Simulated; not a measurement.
MnGe2N4:
```xyz
7
Lattice="3.0436 0.0000 0.0000 -1.5218 2.6358 0.0000 0.0000 0.0000 40.0000" Properties=species:S:1:pos:R:3 pbc="T T F"
N      0.0000     1.7572    16.5090
Ge     1.5218     0.8786    17.1266
N      1.5218     0.8786    19.0053
Mn     0.0000     0.0000    20.0000
N      0.0000     1.7572    20.9947
Ge     0.0000     1.7572    22.8734
N      1.5218     0.8786    23.4910
```
The run is spin-polarised; directions of the spins, atom by atom: 0 0 0 ↑ 0 0 0.
The layer is periodic in x and y and isolated along z.

In-plane strain on the PBE-relaxed layer, atoms relaxed; plane-wave PAW PBE. Band edges on the k-mesh, from the upper vacuum level. Strained cells keep their symmetry and size, so buckling under compression is not allowed; words on stability below refer to the unstrained layer.

```tsv
strain x / y (%)	ΔE (meV/atom)	tension xx (N/m)	tension yy (N/m)	thickness (Å)	VBM (eV)	CBM (eV)
-4 / -4	60.2	-22.77	-22.77	7.19	-6.30	-5.92
-2 / -2	[?]	[?]	[?]	[?]	[?]	[?]
-1 / 0	1.4	-3.89	-1.08	7.01	-6.22	-5.57
0 / 0	0.0	0.00	0.00	6.98	-6.24	-5.53
1 / 0	[?]	[?]	[?]	[?]	[?]	[?]
2 / 2	13.2	8.86	8.86	6.89	-6.24	-5.41
4 / 4	50.5	16.16	16.16	6.81	-6.24	-5.34
```

Q: Some entries are withheld; supply them.

A: 
- 1 / 0, ΔE (meV/atom): 1.3
- 1 / 0, tension xx (N/m): 3.68
- 1 / 0, tension yy (N/m): 1.03
- 1 / 0, thickness (Å): 6.96
- 1 / 0, VBM (eV): -6.22
- 1 / 0, CBM (eV): -5.50
- -2 / -2, ΔE (meV/atom): 14.5
- -2 / -2, tension xx (N/m): -10.53
- -2 / -2, tension yy (N/m): -10.53
- -2 / -2, thickness (Å): 7.08
- -2 / -2, VBM (eV): -6.26
- -2 / -2, CBM (eV): -5.69

Space group P-3m1 (MA2Z4 (octahedral core, outer Z over the far inner Z)-type). The layer was typed in or built on a layer type; whether it exists free-standing was not checked. The cell was relaxed with PBE under the symmetry of its start; whether a distortion lowers the energy is not shown. Spin order of the final state: ferromagnetic. Of the 2 collinear starts compared, the other one, in a doubled cell and on a different k-mesh, came out slightly lower in energy, so the ferromagnetic order is probably not the PBE ground state. No Hubbard U is applied. Scalar-relativistic: spin–orbit coupling is off unless named, which matters more the heavier the elements.

Potentials: the later of the program's two PAW sets.

Edges and masses are those of Kohn–Sham bands, whose gap is no quasiparticle gap.
